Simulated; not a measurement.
**La3F and its competing phases**

Method: DFT PBE, scalar-relativistic, plane waves, PAW. All cells share a 420 eV cutoff and Γ-centred k meshes spaced at most about 0.3 Å⁻¹ (about 0.25 or finer for metals, 2π included). No spin polarisation.

The zero of energy is the elements' standard structures at the same level (F₂ as a molecule); no fitted shifts are applied.

Temperature and zero-point effects are left out.

The competitors are the elements and 2 reference phases of this chemical system (from databases or known types: LaF2, LaF3), relaxed at the same level; other known phases may be missing.

The candidate was reached from: Fe3Pt type (P4/mmm).

```
La F
1.0
     5.74444    0.00000    0.00000
     0.00000    5.74444    0.00000
     0.00000    0.00000    3.48049
La F
3 1
Cartesian
  0.0000 2.8722 0.0000
  2.8722 0.0000 0.0000
  0.0000 0.0000 1.7402
  2.8722 2.8722 1.7402
```

Problem. Is it stable, and against what?

Solution. Not stable. Its formation energy is -0.643 eV/atom. The lowest competing mixture at this composition is this:

```tsv
phase	space group	source	share of atoms	ΔE_f (eV/atom)
La	-	element	0.6667	0.000
LaF3	P-3c1 (No. 165)	Materials Project	0.3333	-4.139
```

The mixture lies at -1.380 eV/atom, and the candidate lies 0.74 eV/atom above it. The candidate matches no cell in the subsets of the Crystallography Open Database and the Materials Project at hand. A phase this far over the hull is unlikely to be made.
